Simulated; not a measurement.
A scan (energy against volume; even scaling of the relaxed cell, symmetry kept) gave these values. Calculation: PBEsol (plane waves to 420 eV, PAW, scalar-relativistic).

- Bulk modulus at fixed cell shape B₀ (third-order Birch-Murnaghan fit) = 112 GPa
- Pressure derivative B₀′ (fit) = 5.2
- Equilibrium volume of the fit = 14.98 Å³/atom

**Question.** Of these crystals, all scanned alike, which one is it?
A) In₂Si₂O₇ (space group C2/m)
B) Ni₂P (space group P-62m)
C) Ag₅(PbO₃)₂ (space group P-31m)
D) Mg (space group R-3m)

**Answer.** C, Ag₅(PbO₃)₂ (space group P-31m). The others have, for the bulk modulus at fixed cell shape: In2Si2O7 163 GPa, Mg 37.2 GPa, Ni2P 220 GPa

Ag5(PbO3)2 is run without spin polarisation and with no Hubbard U. All were relaxed with their symmetry unable to fall. Ni2P is run without spin polarisation. Spin-orbit coupling is left out. This structure of Mg comes from the Materials Project and wasn't matched to a measured cell, so whether it has been observed is unchecked; the measured ambient cells at hand have space group No. 194. With the shape held, the modulus is that of even scaling; a crystal free to change shape is softer.

(A scan under strain: stresses follow from slopes of the energy per volume, elastic moduli from its curvatures.)
